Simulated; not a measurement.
**Cu₃HO: computed property card**

Cu3HO:
```
Cu3HO
1.0
    3.86699     0.00000     0.00000
    0.00000     3.86699     0.00000
    0.00000     0.00000     3.86699
Cu H O
3 1 1
Direct
  0.00000   0.50000   0.50000
  0.50000   0.00000   0.50000
  0.50000   0.50000   0.00000
  0.00000   0.00000   0.00000
  0.50000   0.50000   0.50000
```

Space group Pm-3m (No. 221), anti-perovskite; conventional cell a = 3.8670 Å, b = 3.8670 Å, c = 3.8670 Å, α = 90.00°, β = 90.00°, γ = 90.00°.

Method: the unnamed program at the r²SCAN level (PAW). Structure relaxed to zero pressure with the same functional. Other levels are named where they apply.

Cell and energy:

| Quantity | Value |
|---|---|
| Volume per atom | 11.57 Å³ |
| Density | 5.96 g/cm³ |
| Formation energy from the elements (no fitted shifts) | 0.33 eV/atom |

Electronic structure:

| Property | Value |
|---|---|
| Band gap | 0.07 eV (direct) |
| Valence-band maximum | at X |
| Conduction-band minimum | at X (3 equivalent valleys) |
| HSE06 gap on the r²SCAN cell | 0.89 eV |

Magnetism:

| Item | Value |
|---|---|
| Magnetic order | non-magnetic (starting moments vanished) |

Mechanics:

| Property | Result |
|---|---|
| Bulk modulus (Birch–Murnaghan fit) | 107 GPa |
| Pressure derivative B′ | 4.6 |
| Elastic constants (relaxed ions, GPa) | C11 = 158, C12 = 82.2, C44 = -0.3 |
| Mechanical stability | marginal (the smallest eigenvalue of C is near zero) |

Charges:

| Item | Value |
|---|---|
| Bader charges | Cu +0.54, H -0.42, O -1.21 e |

The start of the workflow was typed in or built on a structure type; neither database checked (COD, Materials Project) lists it. Whether it is the stable phase at ambient conditions was not checked. The r²SCAN relaxation kept the symmetry of its start; whether a distortion lowers the energy is not shown. The workflow began spin-polarised and lost its moments. The volume moved by 28 % from the start of the relaxation. Its formation energy is positive at this level, so the cell may be metastable or incomplete. No Hubbard U is applied. The references are the lowest solids computed at this level, not always the standard phases (solids in place of the gases).

Potentials: the earlier of the program's two PAW sets. The files were generated under PBE; for other functionals the program regenerates the frozen cores, and for LDA and PBEsol the local potential too.
